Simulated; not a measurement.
The relaxed structure here is a generated cell of WSe2: the first start was made by placing the elements on the sites of a structure type, and the end was not matched to a known phase here, so it may be hypothetical. Known forms of WSe2 include space group No. 194.

One stationary structure of WSe₂. Method: r2SCAN (plane waves to 500 eV, PAW, scalar-relativistic).

```xyz
6
Lattice="5.6270 0.0000 0.0000 0.0000 6.3210 0.0000 0.0000 0.0000 3.3134" Properties=species:S:1:pos:R:3 pbc="T T T"
W      2.8135     3.1605     1.6567
W      0.0000     0.0000     0.0000
Se     3.9669     5.3869     1.6567
Se     1.1534     4.0946     0.0000
Se     4.4736     2.2264     0.0000
Se     1.6601     0.9341     1.6567
```

Question: Find the space group and the Wyckoff positions (tolerance 0.01 Å).

Answer: Space group Pnnm (No. 58); a = 5.627 Å, b = 6.321 Å, c = 3.313 Å, α = 90.00°, β = 90.00°, γ = 90.00°

```csv
atom,site,symmetry,x,y,z
W,2a,..2/m,0.0000,0.0000,0.0000
Se,4g,..m,0.2050,0.6478,0.0000
```

This is the AFLOW prototype AB2_oP6_58_a_g (as in Fe2C).

Question: Give the shortest distances between elements (the closest pairs, up to four, under 3.6 Å).

Answer: Se–W 2.51 Å; Se–Se 2.97 Å; W–W 3.31 Å.

Volume per atom: 19.64 Å³
Band gap: zero (metallic)
Density of states at the Fermi level: about 0.47 states/eV/atom (0.05 eV Fermi–Dirac broadening, 8×8×14 k-mesh)

No spin polarisation in the result.

The run could not lose the symmetry of its start; a randomly shaken copy of 12 atoms returns to this structure.
